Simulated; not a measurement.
Input:

SiRu:
```yaml
crystal:
  lattice:
    - [2.90971, 0.00000, 0.00000]
    - [0.00000, 2.90971, 0.00000]
    - [0.00000, 0.00000, 2.90971]
  atoms:
    - { symbol: Si, position: [0.50000, 0.50000, 0.50000] }
    - { symbol: Ru, position: [0.00000, 0.00000, 0.00000] }
```

This is the PBEsol-relaxed structure.

Problem. All from PBEsol (plane waves, PAW), unless another level is named. Predict the electronic character.

Solution. metallic (no gap).

Problem. Predict the density of states at the Fermi level.

Solution. 0.11 states/eV per atom (mean over ±0.08 eV).

Problem. Predict the formation energy from the elements (no fitted shifts).

Solution. -0.72 eV/atom.

Problem. Predict the gap with spin–orbit coupling.

Solution. none (metallic).

Space group Pm-3m (CsCl type). The workflow started from a Materials Project entry (that database holds measured and hypothetical structures alike); the Crystallography Open Database copy checked does not list it. Whether it is the stable phase at ambient conditions was not checked. The cell was relaxed with PBEsol under the symmetry of its start; whether a distortion lowers the energy is not shown. No spin polarisation was allowed. The references are the lowest solids computed at this level, not always the standard phases. Scalar-relativistic: spin–orbit coupling is off unless named, which matters more the heavier the elements.

Potentials: the earlier of the program's two PAW sets. The files were generated under PBE; for other functionals the program regenerates the frozen cores, and for LDA and PBEsol the local potential too.
